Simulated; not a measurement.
## BeAl₃ and its competing phases

Computed with DFT PBE, scalar-relativistic, plane waves, PAW. All cells share a 420 eV cutoff and Γ-centred k meshes spaced at most about 0.3 Å⁻¹ (about 0.25 or finer for metals, 2π included). No spin polarisation.

Formation energies are uncorrected and refer to the elements' standard structures at the same level.

All energies are static (0 K, no zero-point motion).

The only competitors are the elements: no database compound of this system was among the rivals.

The candidate was reached from: a relaxed cell, shaken at random and relaxed again.

```cif
data_structure
_symmetry_space_group_name_H-M 'Pmm2'
_symmetry_Int_Tables_number 25
_cell_length_a 2.8113
_cell_length_b 8.3569
_cell_length_c 5.0518
_cell_angle_alpha 90.000
_cell_angle_beta 90.000
_cell_angle_gamma 90.000
_cell_volume 118.68
loop_
_atom_site_label
_atom_site_type_symbol
_atom_site_symmetry_multiplicity
_atom_site_Wyckoff_symbol
_atom_site_fract_x
_atom_site_fract_y
_atom_site_fract_z
_atom_site_occupancy
Be1 Be 1 b 0.00000 0.50000 0.70010 1
Be2 Be 1 d 0.50000 0.50000 0.04734 1
Al1 Al 2 h 0.50000 0.30785 0.45111 1
Al2 Al 2 g 0.00000 0.26093 0.96867 1
Al3 Al 1 c 0.50000 0.00000 0.77811 1
Al4 Al 1 a 0.00000 0.00000 0.30692 1
```

Question: Where does it stand against these competitors?

Answer: Not stable. Its formation energy is 0.133 eV/atom. The lowest competing mixture at this composition is this:

```json
{"phase": "Be", "space group": "-", "source": "element", "share of atoms": "0.2500", "ΔE_f (eV/atom)": "0.000"}
{"phase": "Al", "space group": "-", "source": "element", "share of atoms": "0.7500", "ΔE_f (eV/atom)": "0.000"}
```

The mixture lies at 0.000 eV/atom, and the candidate lies 133 meV/atom above it. The candidate matches no cell in the subsets of the Crystallography Open Database and the Materials Project at hand. It is metastable at best. Whether it is a true minimum wasn't tested by phonons.
